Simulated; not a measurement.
Relaxed Bi$_{2}$Se$_{3}$ (Bi2Te3 type, space group R-3m):

```xyz
5
Lattice="2.0407 1.1782 9.2219 -2.0407 1.1782 9.2219 0.0000 -2.3564 9.2219" Properties=species:S:1:pos:R:3 pbc="T T T"
Bi     0.0000     0.0000    11.1175
Bi     0.0000     0.0000    16.5481
Se     0.0000     0.0000     0.0000
Se     0.0000     0.0000     5.7494
Se     0.0000     0.0000    21.9163
```

In this cell atom 1 (Bi, nearest neighbour Se at 2.835 Å; its periodic images, 4.08 Å or more away, move with it) is moved by s along Cartesian [111], unit vector (0.577, 0.577, 0.577); all other atoms and the cell stay fixed.

These are PBEsol-D3(BJ) (plane waves to 420 eV, PAW, scalar-relativistic) values and carry that method's errors. k mesh 8×8×8 (Γ-centred), Fermi-Dirac smearing 0.05 eV. Energies are smeared free energies. With partly filled bands, energies and forces of such displacements shift with the k mesh and the smearing. At this level undisplaced Bi2Se3 has a gap of only 0.03 eV; measurements give the solid a larger one. Bi2Se3 was relaxed with its symmetry unable to fall. Spin-orbit coupling is left out, though Bi is heavy. The zero of ΔE is the undisplaced structure. The last digit holds for this mesh only.

| s (Å) | ΔE (meV/cell) |
|---|---|
| -0.570 | 837.3 |
| -0.456 | 529.2 |
| -0.342 | 296.6 |
| -0.228 | 132.5 |
| -0.114 | 33.6 |
| 0.000 | 0.0 |
| 0.114 | 35.6 |
| 0.228 | 148.3 |
| 0.342 | 349.5 |
| 0.456 | 653.3 |
| 0.570 | 1074.3 |

**Question.** What force constant k = d²E/ds² at s = 0 does the table give?

**Answer.** 5.3 eV/Å². It is the second difference of the nearest points, corrected with the next pair.

**Question.** With k = 5.30 eV/Å² from the forces, is the well harmonic out to s = 0.570 Å?

**Answer.** ½ks² = 861 meV/cell against the computed 1074 meV/cell, so the well is stiffer than harmonic there.

(A displaced cell: forces are minus the slopes of the energy, force constants its curvatures, and phonons follow from these.)
